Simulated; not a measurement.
## LiRh: forces and stress

Structure: LiRh in a generated model structure, strained or displaced out of its symmetry, 4 atoms, 13.48 Å³ an atom.

```
CELL_PARAMETERS angstrom
-4.58017 0.24101 4.75441
0.02162 2.42266 2.51933
-2.40029 2.39075 0.01029
ATOMIC_POSITIONS crystal
Rh 0.79589 0.33459 0.93589
Li 0.03090 0.98740 0.36282
Rh 0.28962 0.42964 0.87713
Li 0.52895 0.95546 0.35572
```

Calculated by all-electron LAPW (development build of 0.2): PBE, scalar-relativistic, point nuclei, basis target 0.025 meV an atom. Sampling: 1×3×3 Γ-centred k-points, Fermi–Dirac smearing of 0.15 eV. No spin polarisation. Zone sampling is far from converged. Atoms are numbered as listed.

Question: What forces and stress does this run give?

Answer: 
Forces in eV/Å:
```
Rh1  1.188  0.823  0.925
Li2 -1.061 -0.833 -0.439
Rh3  0.667  0.356  0.337
Li4 -0.794 -0.346 -0.823
```

Stress tensor (GPa, compression positive), pressure 1.90 GPa:
```
 4.37 -5.50  2.67
-5.50  3.42  2.78
 2.67  2.78 -2.11
```

The PBE single point behind this (4 atoms in its input) took 16 s of wall time on one thread (processor not recorded). Launch command: `dft run in.yaml --backend cpu --pin off --plain --threads 1 --events-out e.ndjson --runs-dir o`. The host was shared with other jobs.
